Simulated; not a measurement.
A run. Input:

Input:
```yaml
crystal:
  lattice:
    - [2.1736579161, 2.1737000484, 0.0]
    - [-2.1736579161, 2.1737000484, 0.0]
    - [-0.0010913709, 0.0, 3.0623549928]
  atoms:
    - { symbol: Sb, position: [0.0, 0.0, 0.5] }
kpoints:
  mp_grid: { grid: [13, 13, 13] }
hamiltonian:
  xc: r2scan
  dispersion: d4
  pseudopotentials: { kind: paw }
scf:
  occupations: { method: gaussian, width: 0.05 }
relax:
  f_tol: 0.002
  max_steps: 60
  cell: { stress_tol: 0.008 }
output: { eigenvalues: true }
```

Output (shortened):

```
Pseudopotential: Sb, paw, valence charge 15
Functional definition: r2SCAN
Crystal: 1 atoms, lattice volume = 28.939 Å³
Basis set: ecut = 500 eV, 739 PW (Γ), exchange–correlation on 96×96×96 points (64 copies of the dense FFT grid, shifted against one another)
Bands: 12, of which v1, the nominal top of the filled ones, is band 8 counted from 1 (7 counted from 0)
Symmetry: 4 space group operations
Space group: C2/m (ITA 12), of the structure as read, at distance tolerance 3.1e-5 Å
k-points: 595 of 2197
SCF iter   1: F=—  HF=-6499.245816 eV  |F-HF|=—  |Δ(HF+E_count)|=         —  Δρ=4.81e-3  dr2=2.25e-3  dr2_τ=3.35e-4  ethr=1.77e-3  ⟨swp⟩=5.3  Hψ=42753  notcnv=0
preconditioner: auto → none
SCF iter   2: F=—  HF=-6499.253371 eV  |F-HF|=—  |Δ(HF+E_count)|=   7.56e-3  Δρ=2.87e-3  dr2=9.39e-4  dr2_τ=1.94e-5  ethr=1.50e-5  ⟨swp⟩=2.1  Hψ=16166  notcnv=0  defer=278
SCF iter   3: F=—  HF=-6499.253764 eV  |F-HF|=—  |Δ(HF+E_count)|=   3.93e-4  Δρ=2.62e-4  dr2=1.19e-5  dr2_τ=2.00e-6  ethr=6.26e-6  ⟨swp⟩=2.0  Hψ=8247  notcnv=0  defer=278
SCF iter   4: F=—  HF=-6499.253771 eV  |F-HF|=—  |Δ(HF+E_count)|=   6.76e-6  Δρ=6.18e-5  dr2=1.34e-6  dr2_τ=1.37e-8  ethr=7.92e-8  ⟨swp⟩=2.9  Hψ=11369  notcnv=0  defer=278
SCF iter   5: F=—  HF=-6499.253773 eV  |F-HF|=—  |Δ(HF+E_count)|=   1.56e-6  Δρ=2.39e-5  dr2=1.80e-7  dr2_τ=1.40e-9  ethr=8.95e-9  ⟨swp⟩=2.1  Hψ=8619  notcnv=0  defer=278
SCF iter   6: F=-6499.253773 eV  HF=-6499.253773 eV  |F-HF|=1.10e-9  |Δ(HF+E_count)|=   1.06e-8  Δρ=4.73e-6  dr2=9.48e-9  dr2_τ=1.37e-10  ethr=6.67e-10  ⟨swp⟩=7.4  Hψ=32454  notcnv=0
SCF 1 converged in 6 iterations: F = -6499.253773 eV  dr2 = 9.48e-9
relax step   1: F+E_penalty+E_count = -6499.25377281 eV  Δ(F+E_penalty+E_count) = +0.000e0 eV  max|allowed force component| = 0.000e0 eV/Å  Δτ_max = 0.0000 Å  P = +0.109 GPa  Ω = 28.939 Å³  (6 SCF iters, dr2 threshold 1.00e-7 eV, accepted)
Crystal: 1 atoms, lattice volume = 29.019 Å³
iter 1 solved again at ethr=5.53e-8 eV; its pass at ethr=3.10e-3 eV (dr2=8.29e-6 eV) is discarded
SCF iter   1: F=—  HF=-6499.253718 eV  |F-HF|=—  |Δ(HF+E_count)|=         —  Δρ=8.55e-5  dr2=2.48e-6  dr2_τ=7.52e-5  ethr=5.53e-8  ⟨swp⟩=3.2  Hψ=62791  notcnv=0
preconditioner: auto → none
SCF iter   2: F=—  HF=-6499.253894 eV  |F-HF|=—  |Δ(HF+E_count)|=   1.76e-4  Δρ=7.66e-5  dr2=1.54e-6  dr2_τ=1.48e-8  ethr=1.65e-8  ⟨swp⟩=3.0  Hψ=12895  notcnv=0
SCF iter   3: F=-6499.253895 eV  HF=-6499.253895 eV  |F-HF|=3.71e-9  |Δ(HF+E_count)|=   1.09e-6  Δρ=1.80e-5  dr2=7.88e-8  dr2_τ=3.21e-9  ethr=6.67e-10  ⟨swp⟩=4.8  Hψ=38720  notcnv=0
SCF 2 converged in 3 iterations: F = -6499.253895 eV  dr2 = 7.88e-8
relax step   2: F+E_penalty+E_count = -6499.25389548 eV  Δ(F+E_penalty+E_count) = -1.227e-4 eV  max|allowed force component| = 0.000e0 eV/Å  Δτ_max = 0.0000 Å  P = -0.069 GPa  Ω = 29.019 Å³  energy of the carried Pulay correction = -4.477e-6 eV  (3 SCF iters, …
Crystal: 1 atoms, lattice volume = 28.986 Å³
iter 1 solved again at ethr=4.81e-9 eV; its pass at ethr=3.10e-3 eV (dr2=7.21e-7 eV) is discarded
SCF iter   1: F=—  HF=-6499.253897 eV  |F-HF|=—  |Δ(HF+E_count)|=         —  Δρ=1.95e-5  dr2=1.94e-7  dr2_τ=5.97e-6  ethr=4.81e-9  ⟨swp⟩=3.3  Hψ=61948  notcnv=0
preconditioner: auto → none
SCF iter   2: F=—  HF=-6499.253912 eV  |F-HF|=—  |Δ(HF+E_count)|=   1.46e-5  Δρ=1.84e-5  dr2=9.96e-8  dr2_τ=8.52e-10  ethr=1.30e-9  ⟨swp⟩=3.0  Hψ=12869  notcnv=0
SCF iter   3: F=-6499.253912 eV  HF=-6499.253912 eV  |F-HF|=1.09e-9  |Δ(HF+E_count)|=   2.98e-8  Δρ=4.65e-6  dr2=5.06e-9  dr2_τ=2.16e-10  ethr=4.29e-10  ⟨swp⟩=6.2  Hψ=31761  notcnv=0
SCF 3 converged in 3 iterations: F = -6499.253912 eV  dr2 = 5.06e-9
relax step   3: F+E_penalty+E_count = -6499.25391189 eV  Δ(F+E_penalty+E_count) = -1.641e-5 eV  max|allowed force component| = 0.000e0 eV/Å  Δτ_max = 0.0000 Å  P = +0.004 GPa  Ω = 28.986 Å³  energy of the carried Pulay correction = -2.595e-6 eV  (3 SCF iters, …
Crystal: 1 atoms, lattice volume = 28.986 Å³
iter 1 solved again at ethr=6.70e-9 eV; its pass at ethr=3.10e-3 eV (dr2=1.00e-6 eV) is discarded
SCF iter   1: F=—  HF=-6499.253915 eV  |F-HF|=—  |Δ(HF+E_count)|=         —  Δρ=4.90e-6  dr2=4.93e-9  dr2_τ=1.09e-9  ethr=6.70e-9  ⟨swp⟩=4.0  Hψ=66607  notcnv=0
preconditioner: auto → none
SCF iter   2: F=—  HF=-6499.253915 eV  |F-HF|=—  |Δ(HF+E_count)|=   9.54e-9  Δρ=1.92e-6  dr2=8.03e-10  dr2_τ=2.96e-11  ethr=3.29e-11  ⟨swp⟩=2.8  Hψ=11862  notcnv=0
SCF iter   3: F=—  HF=-6499.253915 eV  |F-HF|=—  |Δ(HF+E_count)|=  7.73e-10  Δρ=4.32e-7  dr2=3.02e-11  dr2_τ=2.46e-12  ethr=5.35e-12  ⟨swp⟩=2.0  Hψ=8640  notcnv=0
SCF iter   4: F=—  HF=-6499.253915 eV  |F-HF|=—  |Δ(HF+E_count)|=  4.55e-11  Δρ=5.08e-8  dr2=3.11e-13  dr2_τ=2.32e-14  ethr=2.01e-13 (applied; sched 1.00e-12)  ⟨swp⟩=2.0  Hψ=9667  notcnv=0
SCF iter   5: F=-6499.253915 eV  HF=-6499.253915 eV  |F-HF|=5.46e-12  |Δ(HF+E_count)|=  3.64e-12  Δρ=6.79e-9  dr2=8.92e-15  dr2_τ=6.58e-16  ethr=1.00e-12  ⟨swp⟩=5.6  Hψ=27275  notcnv=0
SCF 4 converged in 5 iterations: F = -6499.253915 eV  dr2 = 8.92e-15
relax step   4: F+E_penalty+E_count = -6499.25391520 eV  Δ(F+E_penalty+E_count) = -3.311e-6 eV  max|allowed force component| = 0.000e0 eV/Å  Δτ_max = 0.0000 Å  P = +0.004 GPa  Ω = 28.986 Å³  stress off target by 7.06e-3 GPa  SCF on the basis re-selected at …
basis re-selected at this cell: Δ(F+E_penalty+E_count) = -3.311e-6 eV, ΔP = +0.000 GPa vs the last step
SCF converged after 5 iterations
Stability not checked: this state was not tested for a lower state beside it, because too few of the mixer's solves of this state at the end of the SCF gave a …
Free energy (F): -6499.253915 eV
Harris-Foulkes:  -6499.253915 eV  (|F-HF|=5.46e-12)
Internal energy: -6499.253010 eV  (E = F + TS)
E sigma→0 (E₀):  -6499.253463 eV
Entropy (-TS):   -0.000905 eV (-0.905 meV/atom)
Fermi energy:    10.405495 eV
--- Per-component energies (eV) ---
  E_band       = -171.782397
  E_kinetic    = 206.170081
  E_local      = -1548.114093  (includes V_loc(G=0)·N_el)
  E_nonlocal   = 363.040772
  E_hartree    = 704.824394
  E_xc         = -127.267420
  E_vxc        = -102.689024  (∫ρ·V_xc dr)
  E_paw        = -4601.947933  (= ΣΔE_a)
  E_vpaw       = -506.755392  (= ΣTr[D̂ρ^β])
  E_aug_tail   = -0.000001  (compensation charges beyond the density's cutoff)
  E_vtau       = 6.916469  (kinetic-family band-sum trace: ∫τ·v_τ [+ j·A + Jᵃ·Aᵃ] dr)
  E_ewald      = -1496.288225
  E_disp       = -0.176624  (pairwise vdW)
  E_core_change = 0.506037  (= ΣΔE_core)
  E_smearing   = -0.000905  (= −TS)
  E_closure    = 0.000000  (closes the sum)
  Σ components = -6499.253915   (vs F -6499.253915, Δ=0.00e0)
  [band-id]    e_kinetic+e_local+e_nonlocal+2·e_hartree+e_vxc+e_vpaw+e_augmentation_tail+e_vtau = -171.782399   (vs E_band -171.782397, Δ=-2.45e-6)
--- Forces (eV/Å), atoms counted from 1 ---
  atom   1  Sb     0.00000000     0.00000000     0.00000000
  max |Σ_I F_I| component: 0.00e0 eV/Å
--- Stress (GPa, compression-positive) ---
        0.005656       0.000000      -0.002999
        0.000000       0.006050       0.000000
       -0.002999       0.000000       0.000683
  P = ⅓ Tr σ = 0.0041 GPa (0.041 kbar)
--- Band table (eV; the first three rows and the last of 595) ---
  k-point 0: bands = ["-19.7468", "-19.7467", "-19.5310", "-19.5310", "-19.5310", "-2.8582", "13.8608", "13.8628", "13.8636", "17.8127", "17.8132", "19.6913"]
  k-point 1: bands = ["-19.7463", "-19.7360", "-19.5341", "-19.5341", "-19.5307", "-2.7649", "12.7119", "13.9560", "13.9561", "17.8895", "18.5958", "20.2904"]
  k-point 2: bands = ["-19.7449", "-19.7062", "-19.5429", "-19.5429", "-19.5300", "-2.4871", "10.7043", "14.2282", "14.2284", "18.1174", "19.2170", "22.3640"]
  k-point 594: bands = ["-19.6518", "-19.6362", "-19.5834", "-19.5834", "-19.4524", "2.6421", "6.5716", "6.6670", "12.9994", "17.4024", "22.7501", "22.8460"]
--- Relaxed structure (3 steps of the walk, 3 accepted, 1 SCFs on fresh bases) ---
  F+E_penalty+E_count = -6499.25391520 eV   max|allowed force component| = 0.000e0 eV/Å   (the final SCF, on the basis selected at the relaxed cell)
  cell:  # Å, volume = 28.9856 Å³
    - [2.17204633354275, 2.172094195045832, -0.00013946130672503907]
    - [-2.17204633354275, 2.172094195045832, 0.00013946130672503907]
    - [-0.0012870416131769017, 0.0, 3.071878975534242]
  atoms:
    - { symbol: Sb, position: [0.0, 0.0, 0.5] }
```

Cost: roughly 50 core-seconds on shared cores.

Space group Pm-3m (simple cubic). The workflow started from a Materials Project entry (that database holds measured and hypothetical structures alike); the Crystallography Open Database files this formula in space group No. 221, but the cells were not matched. It is not the phase usual at ambient conditions (space group No. 166). Symmetry was held in the r²SCAN+D4 relaxation; whether a distortion lowers the energy is not shown. Point labels and valley counts follow the cell and symmetry of the run, lower than the named group. Scalar-relativistic: spin–orbit coupling is off unless named, which matters more the heavier the elements.

Potentials: the later of the program's two PAW sets.

The program is a plane-wave DFT code.
